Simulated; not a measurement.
## Energy ranking of KVF₃ structures

Method: DFT PBE, scalar-relativistic, plane waves, PAW. Settings: cutoff 420 eV, Γ-centred meshes spaced at most about 0.3 Å⁻¹, and about 0.25 Å⁻¹ or finer for metals (2π included), Gaussian smearing. Spin is collinear in cells that carry moments; the others ran without spin or lost their moments.

The zero of energy is the elements' standard structures at the same level (F₂ as a molecule); no fitted shifts are applied.

All energies are static (0 K, no zero-point motion). Only the structures computed here compete, so a lower one can exist. Kohn–Sham gaps at this level usually fall short of measured ones. In such compounds of V a zero gap at this level may well be an artefact, since no Hubbard U is applied. In Pm-3m at 13.9 Å³/atom an odd number of electrons in the primitive cell allows no gap without spin; a larger cell or a magnetic state could open one. Another magnetic order may lie lower.

Invented guesses and database cells were relaxed alike, and ends that match in structure, energy and magnetic state were merged. ΔE counts from the first row. Coordination counts F atoms around K and V (those within 1.25 times the shortest such distance or 1.15 times the sum of covalent radii, 1.27 where that leaves under three). The ends were matched against large subsets of the Crystallography Open Database and the Materials Project, so a missing match doesn't prove that a structure is unreported.

| # | reached from | type and space group | atoms | Å³/atom | coordination | ΔE (meV/atom) | gap on mesh (eV) | moments | in databases |
| --- | --- | --- | --- | --- | --- | --- | --- | --- | --- |
| 1 | a cell proposed by chemical analogy | P4/mbm (No. 127) | 10 | 14.5 | K 12, V 6 | 0 | 1.14 | opposed, 2.2 μB | loose match only |
| 2 | a cell as deposited in COD | cubic perovskite, Pm-3m (No. 221) | 5 | 14.6 | K 12, V 6 | 8 | 0.80 | parallel, 2.2 μB | COD |
| 3 | TmGaO3 type (P6_3/mmc) | P6_3/mmc (No. 194) | 10 | 16.7 | K 6, V 5 | 199 | 0.00 | parallel, 2.1 μB | no match |
| 4 | a cell proposed by chemical analogy, changed on relaxing | cubic perovskite, Pm-3m (No. 221) | 5 | 13.9 | K 12, V 6 | 315 | 0.00 | none | loose match only |

The lowest: Space group P4/mbm (No. 127), tetragonal, a = 5.892 Å, c = 4.189 Å. K has 12 F at 2.93–2.98 Å and 8 V at 3.61 Å; V is surrounded by 6 F at 2.08–2.09 Å and 8 K at 3.61 Å; around F on a site of symmetry m2m lie 2 V at 2.08 Å, 4 K at 2.93–2.98 Å and 8 F at 2.95 Å; F on a site of symmetry 4/m has 2 V at 2.09 Å, 4 K at 2.95 Å and 8 F at 2.95 Å. Its energy over the elements is −2.633 eV/atom. Whether it is stable depends on the other phases of the system, which aren't compared here. It is the arrangement that the Crystallography Open Database (COD) lists, with opposed moments near 2.2 μB, which lowers it by 8 meV/atom.

```cif
data_structure
_symmetry_space_group_name_H-M 'P4/mbm'
_symmetry_Int_Tables_number 127
_cell_length_a 5.8924
_cell_length_b 5.8924
_cell_length_c 4.1892
_cell_angle_alpha 90.000
_cell_angle_beta 90.000
_cell_angle_gamma 90.000
_cell_volume 145.45
loop_
_atom_site_label
_atom_site_type_symbol
_atom_site_symmetry_multiplicity
_atom_site_Wyckoff_symbol
_atom_site_fract_x
_atom_site_fract_y
_atom_site_fract_z
_atom_site_occupancy
K1 K 2 c 0.00000 0.50000 0.50000 1
V1 V 2 a 0.50000 0.50000 0.00000 1
F1 F 4 g 0.24551 0.74551 0.00000 1
F2 F 2 b 0.50000 0.50000 0.50000 1
```

The second: Space group Pm-3m (No. 221), cubic, a = 4.182 Å. K is surrounded by 12 F at 2.96 Å and 8 V at 3.62 Å; V has 6 F at 2.09 Å and 8 K at 3.62 Å; around F lie 2 V at 2.09 Å, 4 K at 2.96 Å and 8 F at 2.96 Å. Counting F atoms around K and V, the first and the second both have K 12, V 6. The first is the arrangement of the second with opposed moments near 2.2 μB. Cells relaxed within their symmetry can be saddle points. Some types were kept out of the candidates beforehand, so the set may lack a known form.
